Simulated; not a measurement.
A run. Input:

Input:
```yaml
crystal:
  lattice:
    - [1.6574714519, -5.1288451976, 0.0]
    - [1.6574714519, 5.1288451976, 0.0]
    - [0.0, 0.0, 4.1969949543]
  atoms:
    - { symbol: P, position: [0.3943482237, 0.6056517763, 0.5726438441] }
    - { symbol: P, position: [0.6056517763, 0.3943482237, 0.4273561559] }
    - { symbol: P, position: [0.8943482237, 0.1056517763, 0.9273561559] }
    - { symbol: P, position: [0.1056517763, 0.8943482237, 0.0726438441] }
kpoints:
  mp_grid: { grid: [13, 13, 10] }
basis: { xc_grid: 2 }
hamiltonian:
  xc: pbesol
  pseudopotentials: { paw: { folder: ./paw }, kind: paw }
scf:
  occupations: { method: gaussian, width: 0.05 }
relax:
  f_tol: 0.01
  max_steps: 60
  cell: { stress_tol: 0.015 }
output: { eigenvalues: true }
```

Output (shortened):

```
Pseudopotential: P, paw, valence charge 5
Functional definition: PBEsol
Crystal: 4 atoms, lattice volume = 71.357 Å³
Basis set: ecut = 420 eV, 1383 PW (Γ), exchange–correlation on 80×80×60 points (8 copies of the dense FFT grid, shifted against one another)
Bands: 14, of which v1, the nominal top of the filled ones, is band 10 counted from 1 (9 counted from 0)
Symmetry: 8 space group operations
Space group: Cmce (ITA 64), of the structure as read, at distance tolerance 4.1e-5 Å
k-points: 294 of 1690
SCF iter   1: F=—  HF=-2960.333311 eV  |F-HF|=—  |Δ(HF+E_count)|=         —  Δρ=3.87e-2  dr2=6.61e-1  ethr=3.10e-3  ⟨swp⟩=7.8  Hψ=32551  notcnv=0
preconditioner: auto → Kerker (q_TF=auto, 2.207 Å⁻¹)
SCF iter   2: F=—  HF=-2960.211426 eV  |F-HF|=—  |Δ(HF+E_count)|=   1.22e-1  Δρ=2.29e-2  dr2=2.47e-1  ethr=3.10e-3  ⟨swp⟩=1.0  Hψ=6470  notcnv=0
SCF iter   3: F=—  HF=-2960.142911 eV  |F-HF|=—  |Δ(HF+E_count)|=   6.85e-2  Δρ=1.79e-3  dr2=1.36e-3  ethr=1.23e-3  ⟨swp⟩=3.0  Hψ=7590  notcnv=0
SCF iter   4: F=—  HF=-2960.143480 eV  |F-HF|=—  |Δ(HF+E_count)|=   5.69e-4  Δρ=4.44e-4  dr2=1.57e-4  ethr=6.78e-6  ⟨swp⟩=2.1  Hψ=6815  notcnv=0
SCF iter   5: F=—  HF=-2960.143527 eV  |F-HF|=—  |Δ(HF+E_count)|=   4.72e-5  Δρ=7.18e-5  dr2=4.40e-6  ethr=7.83e-7  ⟨swp⟩=2.5  Hψ=7138  notcnv=0
SCF iter   6: F=—  HF=-2960.143532 eV  |F-HF|=—  |Δ(HF+E_count)|=   5.24e-6  Δρ=1.33e-5  dr2=1.73e-7  ethr=2.20e-8  ⟨swp⟩=2.7  Hψ=7165  notcnv=0
SCF iter   7: F=-2960.143532 eV  HF=-2960.143532 eV  |F-HF|=5.11e-10  |Δ(HF+E_count)|=   5.42e-9  Δρ=2.66e-6  dr2=6.47e-9  ethr=5.00e-10  ⟨swp⟩=7.8  Hψ=23440  notcnv=0
SCF 1 converged in 7 iterations: F = -2960.143532 eV  dr2 = 6.47e-9
relax step   1: F+E_penalty+E_count = -2960.14353233 eV  Δ(F+E_penalty+E_count) = +0.000e0 eV  max|allowed force component| = 1.559e-2 eV/Å  Δτ_max = 0.0000 Å  P = +0.086 GPa  Ω = 71.357 Å³  (7 SCF iters, dr2 threshold 1.00e-7 eV, accepted)
Crystal: 4 atoms, lattice volume = 71.915 Å³
Basis set: ecut = 420 eV, 1403 PW (Γ), exchange–correlation on 80×80×60 points (8 copies of the dense FFT grid, shifted against one another)
iter 1 solved again at ethr=1.24e-6 eV; its pass at ethr=3.10e-3 eV (dr2=2.48e-4 eV) is discarded
SCF iter   1: F=—  HF=-2960.143743 eV  |F-HF|=—  |Δ(HF+E_count)|=         —  Δρ=7.05e-4  dr2=2.76e-4  ethr=1.24e-6  ⟨swp⟩=3.1  Hψ=35250  notcnv=0
preconditioner: auto → Kerker (q_TF=auto, 2.204 Å⁻¹)
SCF iter   2: F=—  HF=-2960.143695 eV  |F-HF|=—  |Δ(HF+E_count)|=   4.83e-5  Δρ=4.09e-4  dr2=9.73e-5  ethr=1.24e-6  ⟨swp⟩=1.0  Hψ=4116  notcnv=0
SCF iter   3: F=—  HF=-2960.143683 eV  |F-HF|=—  |Δ(HF+E_count)|=   1.20e-5  Δρ=5.14e-5  dr2=1.53e-6  ethr=4.86e-7  ⟨swp⟩=2.5  Hψ=6526  notcnv=0
SCF iter   4: F=—  HF=-2960.143683 eV  |F-HF|=—  |Δ(HF+E_count)|=   2.67e-8  Δρ=1.63e-5  dr2=3.07e-7  ethr=7.67e-9  ⟨swp⟩=2.1  Hψ=7218  notcnv=0
SCF iter   5: F=-2960.143683 eV  HF=-2960.143683 eV  |F-HF|=2.38e-8  |Δ(HF+E_count)|=   7.25e-8  Δρ=4.70e-6  dr2=3.46e-8  ethr=5.09e-10  ⟨swp⟩=7.4  Hψ=22131  notcnv=0
SCF 2 converged in 5 iterations: F = -2960.143683 eV  dr2 = 3.46e-8
relax step   2: F+E_penalty+E_count = -2960.14368286 eV  Δ(F+E_penalty+E_count) = -1.505e-4 eV  max|allowed force component| = 9.018e-3 eV/Å  Δτ_max = 0.0075 Å  P = -0.085 GPa  Ω = 71.915 Å³  energy of the carried Pulay correction = -3.777e-5 eV  (5 SCF …
Crystal: 4 atoms, lattice volume = 71.699 Å³
iter 1 solved again at ethr=1.62e-7 eV; its pass at ethr=3.10e-3 eV (dr2=3.25e-5 eV) is discarded
SCF iter   1: F=—  HF=-2960.143822 eV  |F-HF|=—  |Δ(HF+E_count)|=         —  Δρ=2.50e-4  dr2=3.56e-5  ethr=1.62e-7  ⟨swp⟩=3.0  Hψ=34309  notcnv=0
preconditioner: auto → Kerker (q_TF=auto, 2.205 Å⁻¹)
SCF iter   2: F=—  HF=-2960.143822 eV  |F-HF|=—  |Δ(HF+E_count)|=   2.14e-7  Δρ=1.45e-4  dr2=1.24e-5  ethr=1.62e-7  ⟨swp⟩=1.0  Hψ=4116  notcnv=0
SCF iter   3: F=—  HF=-2960.143819 eV  |F-HF|=—  |Δ(HF+E_count)|=   2.93e-6  Δρ=1.78e-5  dr2=1.83e-7  ethr=6.18e-8  ⟨swp⟩=2.6  Hψ=6578  notcnv=0
SCF iter   4: F=-2960.143819 eV  HF=-2960.143819 eV  |F-HF|=1.83e-8  |Δ(HF+E_count)|=   7.89e-9  Δρ=5.44e-6  dr2=3.15e-8  ethr=5.25e-10  ⟨swp⟩=7.8  Hψ=22900  notcnv=0
SCF 3 converged in 4 iterations: F = -2960.143819 eV  dr2 = 3.15e-8
relax step   3: F+E_penalty+E_count = -2960.14381883 eV  Δ(F+E_penalty+E_count) = -1.360e-4 eV  max|allowed force component| = 3.990e-3 eV/Å  Δτ_max = 0.0026 Å  P = -0.006 GPa  Ω = 71.699 Å³  energy of the carried Pulay correction = -2.317e-5 eV  (4 SCF …
Crystal: 4 atoms, lattice volume = 71.679 Å³
iter 1 solved again at ethr=3.36e-9 eV; its pass at ethr=3.10e-3 eV (dr2=6.73e-7 eV) is discarded
SCF iter   1: F=—  HF=-2960.143817 eV  |F-HF|=—  |Δ(HF+E_count)|=         —  Δρ=5.01e-5  dr2=1.20e-6  ethr=3.36e-9  ⟨swp⟩=3.0  Hψ=34546  notcnv=0
preconditioner: auto → Kerker (q_TF=auto, 2.205 Å⁻¹)
SCF iter   2: F=—  HF=-2960.143824 eV  |F-HF|=—  |Δ(HF+E_count)|=   6.69e-6  Δρ=2.94e-5  dr2=4.31e-7  ethr=3.36e-9  ⟨swp⟩=1.0  Hψ=4116  notcnv=0
SCF iter   3: F=—  HF=-2960.143824 eV  |F-HF|=—  |Δ(HF+E_count)|=   1.11e-7  Δρ=3.25e-6  dr2=8.09e-9  ethr=2.15e-9  ⟨swp⟩=2.8  Hψ=7369  notcnv=0
SCF iter   4: F=-2960.143824 eV  HF=-2960.143824 eV  |F-HF|=1.13e-10  |Δ(HF+E_count)|=   2.06e-9  Δρ=7.89e-7  dr2=5.93e-10  ethr=1.19e-11  ⟨swp⟩=6.7  Hψ=20594  notcnv=0
SCF 4 converged in 4 iterations: F = -2960.143824 eV  dr2 = 5.93e-10
relax step   4: F+E_penalty+E_count = -2960.14382380 eV  Δ(F+E_penalty+E_count) = -4.978e-6 eV  max|allowed force component| = 1.739e-3 eV/Å  Δτ_max = 0.0004 Å  P = -0.003 GPa  Ω = 71.679 Å³  energy of the carried Pulay correction = -2.187e-5 eV  (4 SCF …
Crystal: 4 atoms, lattice volume = 71.673 Å³
iter 1 solved again at ethr=2.56e-10 eV; its pass at ethr=3.10e-3 eV (dr2=5.12e-8 eV) is discarded
SCF iter   1: F=—  HF=-2960.143818 eV  |F-HF|=—  |Δ(HF+E_count)|=         —  Δρ=1.33e-5  dr2=1.06e-7  ethr=2.56e-10  ⟨swp⟩=4.1  Hψ=37960  notcnv=0
preconditioner: auto → Kerker (q_TF=auto, 2.205 Å⁻¹)
SCF iter   2: F=—  HF=-2960.143825 eV  |F-HF|=—  |Δ(HF+E_count)|=   6.87e-6  Δρ=7.39e-6  dr2=3.16e-8  ethr=2.56e-10  ⟨swp⟩=2.2  Hψ=7109  notcnv=0
SCF iter   3: F=-2960.143825 eV  HF=-2960.143825 eV  |F-HF|=2.73e-11  |Δ(HF+E_count)|=   1.02e-8  Δρ=5.66e-7  dr2=1.85e-10  ethr=3.84e-12  ⟨swp⟩=5.6  Hψ=24635  notcnv=0
SCF 5 converged in 3 iterations: F = -2960.143825 eV  dr2 = 1.85e-10
relax step   5: F+E_penalty+E_count = -2960.14382499 eV  Δ(F+E_penalty+E_count) = -1.188e-6 eV  max|allowed force component| = 4.560e-4 eV/Å  Δτ_max = 0.0001 Å  P = +0.000 GPa  Ω = 71.673 Å³  energy of the carried Pulay correction = -2.146e-5 eV  (3 SCF …
Crystal: 4 atoms, lattice volume = 71.673 Å³
iter 1 solved again at ethr=8.31e-7 eV; its pass at ethr=3.10e-3 eV (dr2=1.66e-4 eV) is discarded
SCF iter   1: F=—  HF=-2960.143840 eV  |F-HF|=—  |Δ(HF+E_count)|=         —  Δρ=3.36e-6  dr2=2.55e-9  ethr=8.31e-7  ⟨swp⟩=3.7  Hψ=46275  notcnv=0
preconditioner: auto → Kerker (q_TF=auto, 2.205 Å⁻¹)
SCF iter   2: F=—  HF=-2960.143847 eV  |F-HF|=—  |Δ(HF+E_count)|=   7.24e-6  Δρ=1.69e-6  dr2=4.10e-10  ethr=1.28e-11  ⟨swp⟩=5.0  Hψ=13057  notcnv=0
SCF iter   3: F=—  HF=-2960.143847 eV  |F-HF|=—  |Δ(HF+E_count)|=  6.95e-10  Δρ=9.89e-7  dr2=1.51e-10  ethr=2.05e-12  ⟨swp⟩=1.3  Hψ=4413  notcnv=0
SCF iter   4: F=-2960.143847 eV  HF=-2960.143847 eV  |F-HF|=9.09e-13  |Δ(HF+E_count)|=  3.46e-10  Δρ=4.53e-8  dr2=1.37e-12  ethr=1.00e-12  ⟨swp⟩=7.9  Hψ=29585  notcnv=0
SCF 6 converged in 4 iterations: F = -2960.143847 eV  dr2 = 1.37e-12
relax step   6: F+E_penalty+E_count = -2960.14384741 eV  Δ(F+E_penalty+E_count) = -2.242e-5 eV  max|allowed force component| = 4.540e-4 eV/Å  Δτ_max = 0.0000 Å  P = +0.001 GPa  Ω = 71.673 Å³  stress off target by 2.81e-3 GPa  SCF on the basis re-selected at …
basis re-selected at this cell: Δ(F+E_penalty+E_count) = -2.242e-5 eV, ΔP = +0.001 GPa vs the last step
the relaxation is at rest under the 8 symmetry operations that the run kept from its start: a minimum is not shown …
SCF converged after 4 iterations
Stability not checked: this state was not tested for a lower state beside it, because too few of the mixer's solves of this state at the end of the SCF gave a …
Free energy (F): -2960.143847 eV
Harris-Foulkes:  -2960.143847 eV  (|F-HF|=9.09e-13)
Internal energy: -2960.143585 eV  (E = F + TS)
E sigma→0 (E₀):  -2960.143716 eV
Entropy (-TS):   -0.000263 eV (-0.066 meV/atom)
Fermi energy:    8.230823 eV
--- Per-component energies (eV) ---
  E_band       = 29.648651
  E_kinetic    = 273.812655
  E_local      = -222.111570  (includes V_loc(G=0)·N_el)
  E_nonlocal   = 130.533499
  E_hartree    = 61.008581
  E_xc         = -288.346549
  E_vxc        = -243.919406  (∫ρ·V_xc dr)
  E_paw        = -2172.663799  (= ΣΔE_a)
  E_vpaw       = -30.683688  (= ΣTr[D̂ρ^β])
  E_aug_tail   = -0.000001  (compensation charges beyond the density's cutoff)
  E_ewald      = -742.560785
  E_core_change = 0.184385  (= ΣΔE_core)
  E_smearing   = -0.000263  (= −TS)
  E_closure    =  0.000000  (closes the sum)
  Σ components = -2960.143847   (vs F -2960.143847, Δ=0.00e0)
  [band-id]    e_kinetic+e_local+e_nonlocal+2·e_hartree+e_vxc+e_vpaw+e_augmentation_tail = 29.648651   (vs E_band 29.648651, Δ=-7.01e-7)
--- Forces (eV/Å), atoms counted from 1 ---
  atom   1  P      0.00000000    -0.00002553    -0.00045403
  atom   2  P      0.00000000     0.00002553     0.00045403
  atom   3  P      0.00000000    -0.00002553     0.00045403
  atom   4  P      0.00000000     0.00002553    -0.00045403
  max |Σ_I F_I| component: 0.00e0 eV/Å
--- Stress (GPa, compression-positive) ---
        0.002807       0.000000       0.000000
        0.000000       0.001047       0.000000
        0.000000       0.000000      -0.000544
  P = ⅓ Tr σ = 0.0011 GPa (0.011 kbar)
--- Band table (eV; the first three rows and the last of 294) ---
  k-point 0: bands = ["-7.7215", "-4.4352", "-0.9076", "0.9943", "3.1363", "3.9741", "4.1975", "5.3498", "5.6515", "6.9233", "9.1883", "9.4016", "10.1217", "11.6398"]
  k-point 1: bands = ["-7.6558", "-4.4994", "-1.0471", "1.0181", "3.3823", "3.4588", "4.2474", "5.6527", "6.0015", "6.5160", "9.2490", "9.8538", "10.0726", "11.4013"]
  k-point 2: bands = ["-7.4607", "-4.7191", "-1.2650", "1.0063", "2.6115", "4.2055", "4.3925", "5.6416", "5.7472", "7.0047", "9.4974", "9.8640", "10.6900", "10.9206"]
  k-point 293: bands = ["-6.0471", "-6.0471", "-1.5875", "-1.5875", "5.1141", "5.1141", "5.7186", "5.7186", "6.9825", "6.9825", "9.5563", "9.5563", "10.9285", "10.9285"]
--- Relaxed structure (5 steps of the walk, 5 accepted, 1 SCFs on fresh bases) ---
  F+E_penalty+E_count = -2960.14384741 eV   max|allowed force component| = 4.540e-4 eV/Å   (the final SCF, on the basis selected at the relaxed cell)
  cell:  # Å, volume = 71.6734 Å³
    - [1.6590703800341493, -5.151449806835635, 0.0]
    - [1.6590703800341493, 5.151449806835635, 0.0]
    - [0.0, 0.0, 4.193087383602224]
  atoms:
    - { symbol: P, position: [0.39479347599603337, 0.6052065240039665, 0.5727868903865124] }
    - { symbol: P, position: [0.6052065240039665, 0.39479347599603337, 0.42721310961348746] }
    - { symbol: P, position: [0.8947934759960334, 0.10520652400396635, 0.9272131096134875] }
    - { symbol: P, position: [0.10520652400396635, 0.8947934759960334, 0.07278689038651248] }
```

Cost: around 90 core-seconds (rough) on shared cores.

Symmetry was held in the PBEsol relaxation. A crystal of weakly bound layers computed without a dispersion correction: the cell and the soft elastic constants depend strongly on that.

Potentials: the earlier of the program's two PAW sets. The files were generated under PBE; for other functionals the program regenerates the frozen cores, and for LDA and PBEsol the local potential too.

The program is a plane-wave DFT code.
